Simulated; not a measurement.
A run. Input:

Input:
```yaml
crystal:
  lattice:
    - [2.8519767289, 0.0, 0.0]
    - [0.0, 2.8519767289, 0.0]
    - [0.0, 0.0, 2.8519767289]
  atoms:
    - { symbol: Al, position: [0.0, 0.0, 0.0] }
    - { symbol: Co, position: [0.5, 0.5, 0.5] }
kpoints:
  mp_grid: { grid: [14, 14, 14] }
basis: { xc_grid: 2 }
hamiltonian:
  xc: pbe
  pseudopotentials: { kind: paw }
scf:
  occupations: { method: gaussian, width: 0.1 }
relax:
  f_tol: 0.01
  max_steps: 60
  cell: { stress_tol: 0.03 }
output: { eigenvalues: true }
```

Output (shortened):

```
Pseudopotential: Al, paw, valence charge 3
Pseudopotential: Co, paw, valence charge 17
Functional definition: PBE
Crystal: 2 atoms, lattice volume = 23.197 Å³
Basis set: ecut = 420 eV, 461 PW (Γ), exchange–correlation on 40×40×40 points (8 copies of the dense FFT grid, shifted against one another)
Bands: 14, of which v1, the nominal top of the filled ones, is band 10 counted from 1 (9 counted from 0)
Symmetry: 48 space group operations
Space group: Pm-3m (ITA 221), of the structure as read, at distance tolerance 2.9e-5 Å
k-points: 120 of 2744
SCF iter   1: F=—  HF=-5664.842042 eV  |F-HF|=—  |Δ(HF+E_count)|=         —  Δρ=9.17e-3  dr2=1.35e-2  ethr=1.77e-3  ⟨swp⟩=4.2  Hψ=7783  notcnv=0
preconditioner: auto → none
SCF iter   2: F=—  HF=-5664.841231 eV  |F-HF|=—  |Δ(HF+E_count)|=   8.11e-4  Δρ=5.01e-3  dr2=4.52e-3  ethr=6.76e-5  ⟨swp⟩=1.0  Hψ=2640  notcnv=0
SCF iter   3: F=—  HF=-5664.840770 eV  |F-HF|=—  |Δ(HF+E_count)|=   4.60e-4  Δρ=6.56e-4  dr2=7.26e-5  ethr=2.26e-5  ⟨swp⟩=1.1  Hψ=1688  notcnv=0
SCF iter   4: F=—  HF=-5664.840820 eV  |F-HF|=—  |Δ(HF+E_count)|=   4.94e-5  Δρ=1.60e-4  dr2=1.90e-6  ethr=3.63e-7  ⟨swp⟩=2.2  Hψ=2145  notcnv=0
iter 5 did not close the SCF: its close was put off for the readings that it lacked (scf_convergence_deferred on its scf_iter line)
SCF iter   5: F=-5664.840820 eV  HF=-5664.840820 eV  |F-HF|=7.30e-8  |Δ(HF+E_count)|=   3.66e-7  Δρ=2.65e-5  dr2=7.07e-8  ethr=9.49e-9  ⟨swp⟩=2.6  Hψ=2807  notcnv=0
SCF iter   6: F=-5664.840820 eV  HF=-5664.840820 eV  |F-HF|=6.22e-9  |Δ(HF+E_count)|=   6.73e-9  Δρ=8.07e-6  dr2=6.65e-9  ethr=3.54e-10  ⟨swp⟩=2.6  Hψ=5357  notcnv=0
SCF 1 converged in 6 iterations: F = -5664.840820 eV  dr2 = 6.65e-9
relax step   1: F+E_penalty+E_count = -5664.84082005 eV  Δ(F+E_penalty+E_count) = +0.000e0 eV  max|allowed force component| = 0.0 eV/Å  Δτ_max = 0.0000 Å  P = -0.014 GPa  Ω = 23.197 Å³  (6 SCF iters, dr2 threshold 1.00e-7 eV, accepted)
Crystal: 2 atoms, lattice volume = 23.197 Å³
iter 1 solved again at ethr=9.22e-9 eV; its pass at ethr=3.10e-3 eV (dr2=1.84e-6 eV) is discarded
SCF iter   1: F=—  HF=-5664.840761 eV  |F-HF|=—  |Δ(HF+E_count)|=         —  Δρ=1.36e-5  dr2=2.64e-8  ethr=9.22e-9  ⟨swp⟩=3.5  Hψ=13184  notcnv=0
preconditioner: auto → none
SCF iter   2: F=—  HF=-5664.840820 eV  |F-HF|=—  |Δ(HF+E_count)|=   5.87e-5  Δρ=3.05e-6  dr2=1.62e-9  ethr=1.32e-10  ⟨swp⟩=2.0  Hψ=2410  notcnv=0
SCF iter   3: F=—  HF=-5664.840820 eV  |F-HF|=—  |Δ(HF+E_count)|=  2.73e-11  Δρ=1.54e-6  dr2=4.12e-10  ethr=8.11e-12  ⟨swp⟩=1.0  Hψ=1681  notcnv=0
iter 4 did not close the SCF: its close was put off for the readings that it lacked (scf_convergence_deferred on its scf_iter line)
SCF iter   4: F=-5664.840820 eV  HF=-5664.840820 eV  |F-HF|=3.64e-12  |Δ(HF+E_count)|=  9.09e-13  Δρ=1.49e-7  dr2=4.81e-12  ethr=2.06e-12  ⟨swp⟩=1.6  Hψ=1862  notcnv=0
iter 5 did not close the SCF: its close was put off for the readings that it lacked (scf_convergence_deferred on its scf_iter line)
SCF iter   5: F=-5664.840820 eV  HF=-5664.840820 eV  |F-HF|=9.09e-13  |Δ(HF+E_count)|=  1.82e-12  Δρ=7.76e-8  dr2=1.02e-12  ethr=1.00e-12  ⟨swp⟩=1.0  Hψ=1680  notcnv=0
iter 6 did not close the SCF: its close was put off for the readings that it lacked (scf_convergence_deferred on its scf_iter line)
SCF iter   6: F=-5664.840820 eV  HF=-5664.840820 eV  |F-HF|=2.73e-12  |Δ(HF+E_count)|=  1.82e-12  Δρ=2.07e-8  dr2=9.37e-14  ethr=1.00e-12  ⟨swp⟩=1.0  Hψ=1680  notcnv=0
iter 7 did not close the SCF: its close was put off for the readings that it lacked (scf_convergence_deferred on its scf_iter line)
SCF iter   7: F=-5664.840820 eV  HF=-5664.840820 eV  |F-HF|=9.09e-13  |Δ(HF+E_count)|=    0.00e0  Δρ=7.60e-9  dr2=1.13e-14  ethr=1.00e-12  ⟨swp⟩=1.0  Hψ=1680  notcnv=0
SCF iter   8: F=-5664.840820 eV  HF=-5664.840820 eV  |F-HF|=0.00e0  |Δ(HF+E_count)|=  9.09e-13  Δρ=1.95e-9  dr2=7.53e-16  ethr=1.00e-12  ⟨swp⟩=2.0  Hψ=4529  notcnv=0
SCF 2 converged in 8 iterations: F = -5664.840820 eV  dr2 = 7.53e-16
relax step   2: F+E_penalty+E_count = -5664.84082005 eV  Δ(F+E_penalty+E_count) = -5.393e-9 eV  max|allowed force component| = 0.0 eV/Å  Δτ_max = 0.0000 Å  P = -0.013 GPa  Ω = 23.197 Å³  stress off target by 1.31e-2 GPa  SCF on the basis re-selected at this …
basis re-selected at this cell: Δ(F+E_penalty+E_count) = -5.393e-9 eV, ΔP = +0.000 GPa vs the last step
the relaxation is at rest under the 48 symmetry operations that the run kept from its start: a minimum is not shown …
SCF converged after 8 iterations
Stability not checked: this state was not tested for a lower state beside it, because too few of the mixer's solves of this state at the end of the SCF gave a …
Free energy (F): -5664.840820 eV
Harris-Foulkes:  -5664.840820 eV  (|F-HF|=0.00e0)
Internal energy: -5664.837151 eV  (E = F + TS)
E sigma→0 (E₀):  -5664.838986 eV
Entropy (-TS):   -0.003669 eV (-1.835 meV/atom)
Fermi energy:    14.469142 eV
--- Per-component energies (eV) ---
  E_band       = -284.642005
  E_kinetic    = 483.219637
  E_local      = -3674.843309  (includes V_loc(G=0)·N_el)
  E_nonlocal   = 466.470202
  E_hartree    = 1587.231124
  E_xc         = -200.730564
  E_vxc        = -236.792231  (∫ρ·V_xc dr)
  E_paw        = -1985.182424  (= ΣΔE_a)
  E_vpaw       = -497.158613  (= ΣTr[D̂ρ^β])
  E_aug_tail   = 0.000059  (compensation charges beyond the density's cutoff)
  E_ewald      = -2341.001876
  E_smearing   = -0.003669  (= −TS)
  E_closure    =  0.000000  (closes the sum)
  Σ components = -5664.840820   (vs F -5664.840820, Δ=0.00e0)
  [band-id]    e_kinetic+e_local+e_nonlocal+2·e_hartree+e_vxc+e_vpaw+e_augmentation_tail = -284.642007   (vs E_band -284.642005, Δ=-2.06e-6)
--- Forces (eV/Å), atoms counted from 1 ---
  atom   1  Al     0.00000000     0.00000000     0.00000000
  atom   2  Co     0.00000000     0.00000000     0.00000000
  max |Σ_I F_I| component: 0.0 eV/Å
--- Stress (GPa, compression-positive) ---
       -0.013146       0.000000       0.000000
        0.000000      -0.013146       0.000000
        0.000000       0.000000      -0.013146
  P = ⅓ Tr σ = -0.0131 GPa (-0.131 kbar)
--- Band table (eV; the first three rows and the last of 120) ---
  k-point 0: bands = ["-80.2834", "-43.5766", "-43.5766", "-43.5766", "3.3626", "11.4866", "11.4866", "13.6166", "13.6166", "13.6166", "20.3770", "20.3770", "20.3770", "23.1382"]
  k-point 1: bands = ["-80.2832", "-43.5787", "-43.5764", "-43.5764", "3.4593", "11.4767", "11.5136", "13.5640", "13.5640", "13.6221", "19.4609", "20.5119", "20.5119", "23.1249"]
  k-point 2: bands = ["-80.2828", "-43.5846", "-43.5760", "-43.5760", "3.7478", "11.4187", "11.5904", "13.4232", "13.4232", "13.6376", "17.9344", "20.9006", "20.9006", "23.0857"]
  k-point 119: bands = ["-80.2743", "-43.6106", "-43.6106", "-43.6106", "10.5080", "10.5080", "10.5080", "14.2606", "14.2606", "16.7863", "16.7863", "16.7863", "18.5364", "19.7761"]
--- Relaxed structure (1 steps of the walk, 1 accepted, 1 SCFs on fresh bases) ---
  F+E_penalty+E_count = -5664.84082005 eV   max|allowed force component| = 0.0 eV/Å   (the final SCF, on the basis selected at the relaxed cell)
  cell:  # Å, volume = 23.1973 Å³
    - [2.8519767289, 0.0, 0.0]
    - [0.0, 2.8519767289, 0.0]
    - [0.0, 0.0, 2.8519767289]
  atoms:
    - { symbol: Al, position: [0.0, 0.0, 0.0] }
    - { symbol: Co, position: [0.5, 0.5, 0.5] }
```

Cost: around 5 core-seconds (rough) on shared cores.

Symmetry was held in the PBE relaxation. No spin polarisation was allowed.

Potentials: the later of the program's two PAW sets.

The program is a plane-wave DFT code.
